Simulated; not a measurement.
Bi2Se3, one structure, two calculations

Cell: a Materials Project structure (computed, not necessarily an observed phase), ions relaxed with PBE at fixed cell.

```xyz
5
Lattice="2.0957 1.2099 9.9762 -2.0957 1.2099 9.9762 0.0000 -2.4199 9.9762" Properties=species:S:1:pos:R:3 pbc="T T T"
Bi    0.0000    0.0000   11.9169
Bi    0.0000    0.0000   18.0118
Se    0.0000    0.0000    0.0000
Se    0.0000    0.0000    6.4743
Se    0.0000    0.0000   23.4544
```

Sites (sets of like atoms) are named by element and the number of their first atom in this list.

First run. The numbers come from a DFT calculation (PBE, plane waves and PAW, scalar-relativistic, 420 eV cutoff, Γ-centred 8×8×8 k-points, Fermi–Dirac smearing 0.02 eV).

```
site  atom  V_zz (10²¹ V/m²)     η
  Bi     1              0.36  0.00
 Se3     3              7.04  0.00
 Se4     4             -3.13  0.00
```

Second run. The same atoms and settings, except that the functional is LDA.

(1) Given the first result, estimate the second.

Results:

(1) 

```csv
site,atom,V_zz,η,change of V_zz
Bi,1,0.33,0.00,-0.03
Se3,3,6.97,0.00,-0.07
Se4,4,-3.04,0.00,+0.09
```

The largest change of V_zz is on Se4, from -3.13 to -3.04. In per cent, |V_zz| changes by -3 to -1 on Se (all sites that start above 0.5).

Spin–orbit coupling is left out, which by the program's warning shifts gradients at and beside heavy atoms such as Bi by some per cent, and by up to a factor of two.
For the first run: With a gap of 0.4 eV on this mesh, small gradients can still move by 0.1 × 10²¹ V/m² or more as the k-mesh gets denser.
For the second run: With a gap of 0.3 eV on this mesh, small gradients can still move by 0.1 × 10²¹ V/m² or more as the k-mesh gets denser.

Of two timed runs behind this (inputs of 5 atoms), the shorter took 5 s of wall time and the longer 13 s, on 4 threads of Intel Xeon 6975P-C (Granite Rapids). Launch command: `dft run input.yaml --threads 4 --pin off --max-ram 8192MiB --backend cpu --events-out ev --progress --plain --runs-dir out`. The hosts were shared, and the program was a development build.
